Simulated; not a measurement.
A starting guess for CuAu:

```yaml
crystal:
  lattice:
    - [7.72392, 0.00000, 0.00000]
    - [0.00000, 3.86196, 0.00000]
    - [0.00000, 0.00000, 7.72392]
  atoms:
    - { symbol: Cu, position: [0.00000, 0.00000, 0.00000] }
    - { symbol: Au, position: [0.00000, 0.50000, 0.25000] }
    - { symbol: Cu, position: [0.25000, 0.50000, 0.00000] }
    - { symbol: Au, position: [0.25000, 0.00000, 0.25000] }
    - { symbol: Au, position: [0.00000, 0.00000, 0.50000] }
    - { symbol: Au, position: [0.00000, 0.50000, 0.75000] }
    - { symbol: Au, position: [0.25000, 0.50000, 0.50000] }
    - { symbol: Cu, position: [0.25000, 0.00000, 0.75000] }
    - { symbol: Cu, position: [0.50000, 0.00000, 0.00000] }
    - { symbol: Au, position: [0.50000, 0.50000, 0.25000] }
    - { symbol: Cu, position: [0.75000, 0.50000, 0.00000] }
    - { symbol: Cu, position: [0.75000, 0.00000, 0.25000] }
    - { symbol: Cu, position: [0.50000, 0.00000, 0.50000] }
    - { symbol: Au, position: [0.50000, 0.50000, 0.75000] }
    - { symbol: Au, position: [0.75000, 0.50000, 0.50000] }
    - { symbol: Cu, position: [0.75000, 0.00000, 0.75000] }
```

### Question
What pressure and largest force component does r²SCAN (plane waves, PAW) find here?

### Answer
5.4 GPa and 2.40 eV/Å.

### Question
Cell and atoms are relaxed under the start's symmetry. What changes?

### Answer
The volume grows by 1.5 % and the energy changes by -74 meV/atom; space group Pm. Structure at the end of this first relaxation, on a coarse k-mesh:
```yaml
crystal:
  lattice:
    - [7.86773, 0.00000, 0.01542]
    - [0.00000, 3.80774, 0.00000]
    - [0.01542, 0.00000, 7.80910]
  atoms:
    - { symbol: Cu, position: [0.99003, 0.00000, 0.99671] }
    - { symbol: Au, position: [0.98447, 0.50000, 0.22774] }
    - { symbol: Cu, position: [0.25144, 0.50000, 0.99298] }
    - { symbol: Au, position: [0.25146, 0.00000, 0.22711] }
    - { symbol: Au, position: [0.99883, 0.00000, 0.50370] }
    - { symbol: Au, position: [0.00055, 0.50000, 0.77207] }
    - { symbol: Au, position: [0.26407, 0.50000, 0.50902] }
    - { symbol: Cu, position: [0.25335, 0.00000, 0.76659] }
    - { symbol: Cu, position: [0.50913, 0.00000, 0.99745] }
    - { symbol: Au, position: [0.51234, 0.50000, 0.23384] }
    - { symbol: Cu, position: [0.74754, 0.50000, 0.99458] }
    - { symbol: Cu, position: [0.74700, 0.00000, 0.23565] }
    - { symbol: Cu, position: [0.50199, 0.00000, 0.50464] }
    - { symbol: Au, position: [0.50111, 0.50000, 0.76905] }
    - { symbol: Au, position: [0.73846, 0.50000, 0.50497] }
    - { symbol: Cu, position: [0.74821, 0.00000, 0.76388] }
```

The start of the workflow was typed in or built on a structure type; neither database checked (COD, Materials Project) lists it. It is not the phase usual at ambient conditions (space group No. 123). The r²SCAN relaxation kept the symmetry of its start; whether a distortion lowers the energy is not shown. The run is not spin-polarised. Spin–orbit coupling is left out wherever it is not named.

Potentials: the earlier of the program's two PAW sets. The files were generated under PBE; for other functionals the program regenerates the frozen cores, and for LDA and PBEsol the local potential too.
